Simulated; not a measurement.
Input file for the program:

Input:
```yaml
crystal:
  lattice:
    - [5.0295352401, 0.0, 0.0]
    - [0.0, 3.7285395898, 0.0]
    - [0.0, 0.0, 7.0699833262]
  atoms:
    - { symbol: Si, position: [0.2865905068, 0.25, 0.6146676057] }
    - { symbol: Si, position: [0.7134094932, 0.75, 0.3853323943] }
    - { symbol: Si, position: [0.2134094932, 0.75, 0.1146676057] }
    - { symbol: Si, position: [0.7865905068, 0.25, 0.8853323943] }
    - { symbol: Ni, position: [0.4594550447, 0.25, 0.2963989066] }
    - { symbol: Ni, position: [0.5405449553, 0.75, 0.7036010934] }
    - { symbol: Ni, position: [0.0405449553, 0.75, 0.7963989066] }
    - { symbol: Ni, position: [0.9594550447, 0.25, 0.2036010934] }
    - { symbol: Ni, position: [0.3309362155, 0.25, 0.9396807895] }
    - { symbol: Ni, position: [0.6690637845, 0.75, 0.0603192105] }
    - { symbol: Ni, position: [0.1690637845, 0.75, 0.4396807895] }
    - { symbol: Ni, position: [0.8309362155, 0.25, 0.5603192105] }
kpoints:
  mp_grid: { grid: [8, 11, 6] }
  band_path:
    path:
      - [[0.0, 0.0, 0.0], [0.5, 0.0, 0.0], [0.5, 0.5, 0.0], [0.0, 0.5, 0.0], [0.0, 0.0, 0.0], [0.0, 0.0, 0.5], [0.5, 0.0, 0.5], [0.5, 0.5, 0.5], [0.0, 0.5, 0.5], [0.0, 0.0, 0.5]]  # Γ-X-S-Y-Γ-Z-U-R-T-Z
      - [[0.5, 0.0, 0.0], [0.5, 0.0, 0.5]]  # X-U
      - [[0.0, 0.5, 0.0], [0.0, 0.5, 0.5]]  # Y-T
      - [[0.5, 0.5, 0.0], [0.5, 0.5, 0.5]]  # S-R
    npoints: 9
basis: { xc_grid: 2 }
hamiltonian:
  xc: pbe
  pseudopotentials: { paw: { folder: ./paw }, kind: paw }
scf:
  n_extra_bands: 24
  convergence: { dr2_threshold: 0.0000000001 }
  occupations: { method: gaussian, width: 0.05 }
checkpoint: { write: metal.run }
output:
  forces: true
  stress: true
  eigenvalues: true
  cutoff_correction: 700 eV
  dos:
    e_range: [-15.0, 12.0]
    de: 0.05
    nscf_kmesh: { grid: [13, 17, 9] }
    projected: { site_lists: { cell: [Ni, Si] } }
```

Output (shortened):

```
Pseudopotential: Si, paw, valence charge 4
Pseudopotential: Ni, paw, valence charge 18
Functional definition: PBE
Crystal: 12 atoms, lattice volume = 132.582 Å³
Basis set: ecut = 420 eV, 2615 PW (Γ), exchange–correlation on 72×50×96 points (8 copies of the dense FFT grid, shifted against one another)
Bands: 104, of which v1, the nominal top of the filled ones, is band 80 counted from 1 (79 counted from 0)
Symmetry: 8 space group operations
Space group: Pnma (ITA 62), of the structure as read, at distance tolerance 5.1e-5 Å
k-points: 120 of 528
SCF iter   1: F=—  HF=-49269.514651 eV  |F-HF|=—  |Δ(HF+E_count)|=         —  Δρ=8.48e-2  dr2=8.63e0  ethr=3.10e-3  ⟨swp⟩=6.0  Hψ=47654  notcnv=0  defer=141
preconditioner: auto → Kerker (q_TF=auto, 2.815 Å⁻¹)
SCF iter   2: F=—  HF=-49268.232347 eV  |F-HF|=—  |Δ(HF+E_count)|=    1.28e0  Δρ=3.33e-2  dr2=2.02e0  ethr=3.10e-3  ⟨swp⟩=2.0  Hψ=15196  notcnv=0  defer=2069
SCF iter   3: F=—  HF=-49267.715805 eV  |F-HF|=—  |Δ(HF+E_count)|=   5.17e-1  Δρ=1.60e-2  dr2=4.37e-1  ethr=1.26e-3  ⟨swp⟩=2.1  Hψ=16810  notcnv=0  defer=2069
SCF iter   4: F=—  HF=-49267.614785 eV  |F-HF|=—  |Δ(HF+E_count)|=   1.01e-1  Δρ=3.69e-3  dr2=1.02e-2  ethr=2.73e-4  ⟨swp⟩=2.7  Hψ=16840  notcnv=0  defer=2078
SCF iter   5: F=—  HF=-49267.613799 eV  |F-HF|=—  |Δ(HF+E_count)|=   9.86e-4  Δρ=9.84e-4  dr2=1.16e-3  ethr=6.40e-6  ⟨swp⟩=2.0  Hψ=22985  notcnv=0  defer=2071
SCF iter   6: F=—  HF=-49267.613958 eV  |F-HF|=—  |Δ(HF+E_count)|=   1.60e-4  Δρ=3.25e-4  dr2=9.89e-5  ethr=7.25e-7  ⟨swp⟩=2.0  Hψ=16152  notcnv=0  defer=2071
SCF iter   7: F=—  HF=-49267.613958 eV  |F-HF|=—  |Δ(HF+E_count)|=   3.23e-7  Δρ=1.38e-4  dr2=1.85e-5  ethr=6.18e-8  ⟨swp⟩=2.0  Hψ=16737  notcnv=0  defer=2071
SCF iter   8: F=—  HF=-49267.613961 eV  |F-HF|=—  |Δ(HF+E_count)|=   2.15e-6  Δρ=2.02e-5  dr2=6.57e-7  ethr=1.15e-8  ⟨swp⟩=2.1  Hψ=15900  notcnv=0  defer=2071
SCF iter  13: F=-49267.613962 eV  HF=-49267.613962 eV  |F-HF|=2.18e-11  |Δ(HF+E_count)|=  4.37e-11  Δρ=1.18e-7  dr2=1.58e-11  ethr=1.00e-12  ⟨swp⟩=10.3  Hψ=61263  notcnv=0
SCF 1 converged in 13 iterations: F = -49267.613962 eV  dr2 = 1.58e-11
NSCF: frozen V_eff on 112 k-points
NSCF: frozen V_eff on 315 k-points
SCF converged after 13 iterations
Free energy (F): -49267.613962 eV
Harris-Foulkes:  -49267.613962 eV  (|F-HF|=2.18e-11)
Internal energy: -49267.606333 eV  (E = F + TS)
E sigma→0 (E₀):  -49267.610148 eV
Entropy (-TS):   -0.007629 eV (-0.636 meV/atom)
Estimated correction to a cutoff of 700 eV: -0.035358 eV
Fermi energy:    16.821784 eV
--- Per-component energies (eV) ---
  E_band       = -2354.900545
  E_kinetic    = 2914.266116
  E_local      = -26248.637250  (includes V_loc(G=0)·N_el)
  E_nonlocal   = -860.030383
  E_hartree    = 14010.841243
  E_xc         = -1140.884920
  E_vxc        = -1372.708994  (∫ρ·V_xc dr)
  E_paw        = -15305.749668  (= ΣΔE_a)
  E_vpaw       = -4809.479947  (= ΣTr[D̂ρ^β])
  E_aug_tail   = 0.007349  (compensation charges beyond the density's cutoff)
  E_ewald      = -22637.418821
  E_smearing   = -0.007629  (= −TS)
  E_closure    =  0.000000  (closes the sum)
  Σ components = -49267.613962   (vs F -49267.613962, Δ=0.00e0)
  [band-id]    e_kinetic+e_local+e_nonlocal+2·e_hartree+e_vxc+e_vpaw+e_augmentation_tail = -2354.900624   (vs E_band -2354.900545, Δ=-7.94e-5)
--- Forces (eV/Å), atoms counted from 1 ---
  atom   1  Si     0.00043997     0.00000000    -0.00000184
  atom   2  Si    -0.00043997     0.00000000     0.00000184
  atom   3  Si    -0.00043997     0.00000000    -0.00000184
  atom   4  Si     0.00043997     0.00000000     0.00000184
  atom   5  Ni    -0.00007245     0.00000000    -0.00023472
  atom   6  Ni     0.00007245     0.00000000     0.00023472
  atom   7  Ni     0.00007245     0.00000000    -0.00023472
  atom   8  Ni    -0.00007245     0.00000000     0.00023472
  atom   9  Ni    -0.00052495     0.00000000     0.00005142
  atom  10  Ni     0.00052495     0.00000000    -0.00005142
  atom  11  Ni     0.00052495     0.00000000     0.00005142
  atom  12  Ni    -0.00052495     0.00000000    -0.00005142
  max |Σ_I F_I| component: 1.73e-18 eV/Å
--- Stress (GPa, compression-positive) ---
       -0.005293       0.000000       0.000000
        0.000000      -0.003979       0.000000
        0.000000       0.000000       0.005793
  P = ⅓ Tr σ = -0.0012 GPa (-0.012 kbar)
--- Band table (eV; the first three rows and the last of 120) ---
  k-point 0: bands = ["-86.7296", "-86.7292", "-86.7246", "-86.7246", "-86.5737", "-86.5734", "-86.5674", "-86.5673", "-47.2050", "-47.2027", "-47.2006", "-47.1967", "-47.1636", "-47.1541", "-47.1371", "-47.1296", "-47.1071", "-47.1039", "-47.0796", …
  k-point 1: bands = ["-86.7296", "-86.7292", "-86.7246", "-86.7246", "-86.5737", "-86.5734", "-86.5674", "-86.5673", "-47.2050", "-47.2031", "-47.2000", "-47.1968", "-47.1631", "-47.1550", "-47.1363", "-47.1299", "-47.1069", "-47.1041", "-47.0795", …
  k-point 2: bands = ["-86.7295", "-86.7293", "-86.7246", "-86.7246", "-86.5736", "-86.5735", "-86.5674", "-86.5673", "-47.2048", "-47.2038", "-47.1990", "-47.1973", "-47.1617", "-47.1571", "-47.1346", "-47.1310", "-47.1063", "-47.1048", "-47.0791", …
  k-point 119: bands = ["-86.7272", "-86.7272", "-86.7265", "-86.7265", "-86.5705", "-86.5705", "-86.5705", "-86.5705", "-47.2023", "-47.2023", "-47.2012", "-47.2012", "-47.1505", "-47.1505", "-47.1482", "-47.1482", "-47.0975", "-47.0975", "-47.0964", …
```

Cost: around 7 core-minutes (rough) on shared cores.

The PBE relaxation kept the symmetry of its start. The run is not spin-polarised.

Potentials: the earlier of the program's two PAW sets.

The program is a plane-wave DFT code.
